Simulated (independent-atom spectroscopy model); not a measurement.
Sm₂NiB₁₀: ion backscattering

Material: Sm₂NiB₁₀, density 5.981 g/cm³ (from a DFT-relaxed cell). Calculated for a thin film: kinematic factor at the mean atomic weight, Rutherford cross section in the laboratory frame with L'Ecuyer screening, area = atoms × cross section. Energy loss, isotope splitting and nuclear resonances are left out, resolution is ideal, and atoms about as light as the ion give no peak.

Conditions: 2 MeV ⁷Li ions, scattering angle 160°.

```
energy (keV)  assignment  relative intensity  kinematic factor  cross section (b/sr)
          98           B                 1.2            0.0490                0.0273
        1255          Ni                10.1            0.6275                  2.35
        1669          Sm               100.0            0.8343                  11.6
```

Q: How do the shares of the listed intensity compare with the atomic fractions?

A: Sm: 89.9 % of the intensity, 15.4 % of the atoms; Ni: 9.1 % of the intensity, 7.7 % of the atoms; B: 1.1 % of the intensity, 76.9 % of the atoms. The Rutherford cross section grows roughly as Z².
